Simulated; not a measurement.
An input:

Input:
```yaml
crystal:
  lattice:
    - [3.824055033, 0.0, 0.0]
    - [0.0, 3.824055033, 0.0]
    - [0.0, 0.0, 8.6948587187]
  atoms:
    - { symbol: Zr, position: [0.5, 0.0, 0.2494734736] }
    - { symbol: Zr, position: [0.0, 0.5, 0.7505265264] }
    - { symbol: Ge, position: [0.5, 0.5, 0.0] }
    - { symbol: Ge, position: [0.0, 0.0, 0.0] }
    - { symbol: Sb, position: [0.5, 0.0, 0.6113061945] }
    - { symbol: Sb, position: [0.0, 0.5, 0.3886938055] }
kpoints:
  mp_grid: { grid: [11, 11, 5] }
  band_path:
    path:
      - [[0.0, 0.0, 0.0], [0.0, 0.5, 0.0], [0.5, 0.5, 0.0], [0.0, 0.0, 0.0], [0.0, 0.0, 0.5], [0.0, 0.5, 0.5], [0.5, 0.5, 0.5], [0.0, 0.0, 0.5]]  # Γ-X-M-Γ-Z-R-A-Z
      - [[0.0, 0.5, 0.0], [0.0, 0.5, 0.5]]  # X-R
      - [[0.5, 0.5, 0.0], [0.5, 0.5, 0.5]]  # M-A
    npoints: 12
hamiltonian:
  xc: r2scan
  pseudopotentials: { kind: paw }
scf:
  n_extra_bands: 12
  convergence: { dr2_threshold: 0.0000000001 }
  occupations: { method: gaussian, width: 0.05 }
checkpoint: { write: metal.run }
output:
  forces: true
  stress: true
  eigenvalues: true
  cutoff_correction: 700 eV
  dos:
    e_range: [-15.0, 12.0]
    de: 0.05
    nscf_kmesh: { grid: [16, 16, 7] }
    projected: { site_lists: { cell: [Ge, Sb, Zr] } }
```

How many symmetry operations and irreducible k-points will the run report?

16 operations, 63 of 605 k-points.

With a cutoff of 500 eV, how many plane waves at Γ?

3223.

It took roughly 5 core-minutes on shared server cores.

Space group P4/nmm. The workflow started from a Materials Project entry (that database holds measured and hypothetical structures alike); the Crystallography Open Database copy checked does not list it. Its standing as an ambient phase is unchecked. The r²SCAN relaxation kept the symmetry of its start; its stability against distortions is not shown here. The run is not spin-polarised. Scalar-relativistic: spin–orbit coupling is off unless named, which matters more the heavier the elements.

Potentials: the later of the program's two PAW sets.

The program is a plane-wave DFT code.
